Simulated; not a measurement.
Ga2Os, settings compared

The input file (plane waves):

```yaml
crystal:
  lattice:
    - [0.0, 2.36635946, 4.36678189]
    - [4.11466976, 0.0, 4.36678189]
    - [4.11466976, 2.36635946, 0.0]
  atoms:
    - { symbol: Os, position: [0.0, 0.0, 0.0] }
    - { symbol: Os, position: [0.25, 0.25, 0.25] }
    - { symbol: Ga, position: [0.67, 0.33, 0.33] }
    - { symbol: Ga, position: [0.33, 0.67, 0.67] }
    - { symbol: Ga, position: [0.58, 0.92, 0.92] }
    - { symbol: Ga, position: [0.92, 0.58, 0.58] }
  symmetry: { tolerance: 0.0003 }
kpoints:
  mp_grid: { grid: [5, 5, 5], shift: [0, 0, 0] }
magnetization:
  spin_polarized: false
scf:
  occupations: { method: fermi_dirac, width: 0.0183 }
hamiltonian:
  pseudopotentials: { kind: paw }
  xc: r2scan
basis:
  ecutwfc: 500
output:
  forces: true
  stress: true
  eigenvalues: true
  write_density: true
  write_potential: true
  elf: true
  volumetric_format: npy
relax:
  max_steps: 40
  cell: {}
```

The command:

```bash
dft run input.yaml --threads 1 --pin off --max-ram 2560MiB --backend cpu --events-out ev --progress --plain --runs-dir out
```

Origin of the cell: a database entry, scaled a little.

Output of this run (shortened):

```
SCF iter   1: F=—  HF=-37957.465670 eV  Δρ=1.33e-2  dr2=9.94e-2  dr2_τ=7.11e-2
SCF iter   2: F=—  HF=-37957.530086 eV  Δρ=4.15e-3  dr2=6.42e-3  dr2_τ=2.81e-3  defer=70
SCF iter   3: F=—  HF=-37957.533351 eV  Δρ=2.58e-3  dr2=2.34e-3  dr2_τ=7.54e-5  defer=70
SCF iter   4: F=—  HF=-37957.534199 eV  Δρ=6.05e-4  dr2=3.53e-4  dr2_τ=1.53e-4  defer=70
SCF iter   5: F=—  HF=-37957.534263 eV  Δρ=2.50e-4  dr2=3.45e-5  dr2_τ=1.26e-6  defer=70
SCF iter   6: F=—  HF=-37957.534310 eV  Δρ=7.48e-5  dr2=7.11e-6  dr2_τ=2.63e-7  defer=70
SCF iter   7: F=-37957.534314 eV  HF=-37957.534314 eV  Δρ=1.21e-5  dr2=7.38e-8  dr2_τ=6.86e-9
relax step   1: F+E_penalty+E_count = -37957.534314 eV  Δ(F+E_penalty+E_count) = +0.000e0 eV  max|allowed force component| = 1.753e-1 eV/Å  Δτ_max = 0.0000 Å  P = -0.559 GPa  Ω = 85.037 Å³  ( […]
relax step   2: F+E_penalty+E_count = -37957.542641 eV  Δ(F+E_penalty+E_count) = -8.327e-3 eV  max|allowed force component| = 6.100e-2 eV/Å  Δτ_max = 0.0142 Å  P = +0.211 GPa  Ω = 84.691 Å³ […]
relax step   3: F+E_penalty+E_count = -37957.543182 eV  Δ(F+E_penalty+E_count) = -5.411e-4 eV  max|allowed force component| = 1.328e-2 eV/Å  Δτ_max = 0.0094 Å  P = -0.513 GPa  Ω = 84.996 Å³ […]
relax step   4: F+E_penalty+E_count = -37957.543827 eV  Δ(F+E_penalty+E_count) = -6.450e-4 eV  max|allowed force component| = 1.688e-3 eV/Å  Δτ_max = 0.0019 Å  P = +0.002 GPa  Ω = 84.776 Å³ […]
relax step   5: F+E_penalty+E_count = -37957.543624 eV  Δ(F+E_penalty+E_count) = +2.035e-4 eV  max|allowed force component| = 1.553e-3 eV/Å  Δτ_max = 0.0000 Å  P = +0.001 GPa  Ω = 84.776 Å³  stress off target by 2.28e-2 GPa […]
SCF 5 converged in 6 iterations: F = -37957.543624 eV  dr2 = 3.02e-11
basis re-selected at this cell: Δ(F+E_penalty+E_count) = +2.035e-4 eV, ΔP = -0.001 GPa vs the last step (what re-selecting the basis moved, of the pressure what is left beyond the Pulay corre […]
SCF converged after 6 iterations
Free energy (F): -37957.543624 eV
Harris-Foulkes:  -37957.543624 eV  (|F-HF|=1.46e-11)
Internal energy: -37957.543624 eV  (E = F + TS)
E sigma→0 (E₀):  -37957.543624 eV
Fermi energy:    17.706275 eV
--- Per-component energies (eV) ---
  E_band       = -179.988764
  E_kinetic    = 1600.203488
  E_local      = -7988.412048  (includes V_loc(G=0)·N_el)
  E_nonlocal   = 1704.783161
  E_hartree    = 3731.158313
  E_xc         = -759.931760
  E_vxc        = -874.008352  (∫ρ·V_xc dr)
  E_paw        = -26094.883163  (= ΣΔE_a)
  E_vpaw       = -2135.118682  (= ΣTr[D̂ρ^β])
  E_aug_tail   = -0.000462  (compensation charges beyond the density's cutoff)
  E_vtau       = 50.247944  (kinetic-family band-sum trace: ∫τ·v_τ [+ j·A + Jᵃ·Aᵃ] dr)
  E_ewald      = -10147.078847
  E_core_change = -3.382305  (= ΣΔE_core)
  E_smearing   = -0.000000  (= −TS)
  Σ components = -37957.543624   (vs F -37957.543624, Δ=0.00e0)
--- Forces (eV/Å), atoms counted from 1 ---
  atom   1  Os    -0.000000     0.000000    -0.000000
  atom   2  Os     0.000000    -0.000000     0.000000
  atom   3  Ga     0.001553     0.000000     0.000000
  atom   4  Ga    -0.001553    -0.000000     0.000000
  atom   5  Ga    -0.001553    -0.000000    -0.000000
  atom   6  Ga     0.001553     0.000000    -0.000000
  max |Σ_I F_I| component: 6.94e-18 eV/Å
--- Stress (GPa, compression-positive) ---
       -0.015008      -0.000000       0.000000
       -0.000000       0.022831       0.000000
        0.000000       0.000000      -0.004574
  P = ⅓ Tr σ = 0.0011 GPa (0.011 kbar)
--- Relaxed structure (4 steps of the walk, 4 accepted, 1 SCFs on fresh bases) ---
  F+E_penalty+E_count = -37957.543624 eV   max|allowed force component| = 1.553e-3 eV/Å   (the final SCF, on the basis selected at the relaxed cell)
  cell:  # Å, volume = 84.7760 Å³
    - [0.0, 2.358449, 4.353577]
    - [4.128290, 0.0, 4.353577]
    - [4.128290, 2.358449, 0.0]
  atoms:
    - { symbol: Os, position: [0.0, 0.0, 0.0] }
    - { symbol: Os, position: [0.25, 0.250000, 0.250000] }
    - { symbol: Ga, position: [0.667367, 0.332633, 0.332633] }
    - { symbol: Ga, position: [0.332633, 0.667367, 0.667367] }
    - { symbol: Ga, position: [0.582633, 0.917367, 0.917367] }
    - { symbol: Ga, position: [0.917367, 0.582633, 0.582633] }
```

The same input was run again with these changes:

1. `accuracy` default → high; `hamiltonian.pseudopotentials` { kind: paw } → { kind: nc }; `hamiltonian.xc` r2scan → rpbe
2. `hamiltonian.hubbard` default → { sites: [{ species: Os, l: d, u_eff: 2.0 }], double_counting: fll }; `scf.initial_density.chi_scale` default → 0.1
3. `scf.occupations.method` fermi_dirac → cold; `scf.occupations.width` 0.0183 → 0.05; `scf.initial_density.chi_scale` default → 0.0
4. `magnetization` { spin_polarized: false } → default; `crystal.atoms[0].spin` default → 2.0; `scf.max_iter` default → 75; typed moments: Os1 2

| run | end | SCF iterations | volume (Å³/atom) | max force component (eV/Å) | moment (μB) | ΔE(σ→0) (meV/atom) |
| --- | --- | --- | --- | --- | --- | --- |
| base | converged | 28 | 14.13 | 0.002 | – | 0 |
| 1 | relaxation steps ran out | 203 | – | – | – | – |
| 2 | converged | 30 | 14.07 | 0.000 | – | – |
| 3 | converged | 30 | 14.13 | 0.001 | – | 0.00 |
| 4 | input refused | 0 | – | – | – | – |

Energies are compared only where functional, datasets, charge and starting cell are the same.

Caveats of the base run: no spin-orbit coupling, though heavy elements are present; the relaxation held the start's symmetry, so the end may be a saddle point.

The base run ran for 100 s on 1 thread of Arm Neoverse V2, with other jobs on the host, peak memory 0.81 GiB, from the program's own first density.
